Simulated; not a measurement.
The relaxed structure here is a generated cell of Be: the first start was made by a random draw of sites in a space group, and the end was not matched to a known phase here, so it may be hypothetical. Known forms of Be include space group No. 194.

The end point of a relaxation of Be. Calculation: r2SCAN (plane waves to 500 eV, PAW, scalar-relativistic).

```cif
data_Be
_chemical_formula_sum 'Be1'
_space_group_name_H-M_alt 'P 1'
_space_group_IT_number 1
_cell_length_a 2.23360
_cell_length_b 2.23360
_cell_length_c 2.23360
_cell_angle_alpha 60.000
_cell_angle_beta 60.000
_cell_angle_gamma 60.000
loop_
_space_group_symop_operation_xyz
  'x, y, z'
loop_
_atom_site_label
_atom_site_type_symbol
_atom_site_fract_x
_atom_site_fract_y
_atom_site_fract_z
_atom_site_occupancy
Be1 Be 0.00000 0.00000 0.00000 1
```

Determine the symmetry and give the standard cell with its independent sites.

Space group Fm-3m (No. 225); a = 3.1588 Å, b = 3.1588 Å, c = 3.1588 Å, α = 90.00°, β = 90.00°, γ = 90.00°

```tsv
atom	site	symmetry	x	y	z
Be	4a	m-3m	0.0000	0.0000	0.0000
```

This is the fcc (Cu type).

Give the shortest distances between elements (the closest pairs, up to four, under 3.6 Å).

Be–Be 2.23 Å.

The volume per atom is 7.88 Å³. The density is 1.90 g/cm³. The band gap is zero (metallic). The density of states at the Fermi level comes out as about 0.13 states/eV/atom (0.05 eV Fermi–Dirac broadening, 25×25×25 k-mesh).

No spin polarisation in the result.

The run could not lose the symmetry of its start, so the end can be a saddle point.
